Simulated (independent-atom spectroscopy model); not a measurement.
**X-ray reflectivity of Ru / GaAs / GaN**

Simulated: specular X-ray reflectivity by Parratt recursion with Névot-Croce roughness and Henke factors; no beam divergence or background; θ is the grazing angle of incidence, not 2θ. Photon energy 8047.8 eV; layers from the top.

```
layer  density (g/cm³)  thickness (nm)  roughness of its top (nm)
   Ru            10.97            11.8                       0.26
 GaAs             4.55            23.1                       0.82
  GaN             6.15       substrate                       0.22
```

```
θ (°)  log₁₀ R
 0.08    -0.01
 0.11    -0.02
 0.14    -0.02
 0.17    -0.03
  0.2    -0.03
 0.23    -0.04
 0.26    -0.05
 0.29    -0.06
 0.32    -0.07
 0.35    -0.09
 0.38    -0.13
 0.41    -0.16
 0.44    -0.24
 0.47    -0.40
  0.5    -0.61
 0.53    -0.92
 0.56    -1.56
 0.59    -1.82
 0.62    -1.60
 0.65    -1.59
 0.68    -1.52
 0.71    -1.46
 0.74    -1.58
 0.77    -1.87
  0.8    -2.12
 0.83    -2.24
 0.86    -2.54
 0.89    -2.85
 0.92    -2.50
 0.95    -2.33
 0.98    -2.38
 1.01    -2.45
 1.04    -2.40
 1.07    -2.40
  1.1    -2.60
 1.13    -2.92
 1.16    -3.00
 1.19    -2.99
 1.22    -3.19
 1.25    -3.32
```

The reflectivity stays below one half from 0.47° on. Away from its ends the grid shows 3 minima deeper than 0.02 in log₁₀ R, and log₁₀ R is -3.3 at 1.25°.
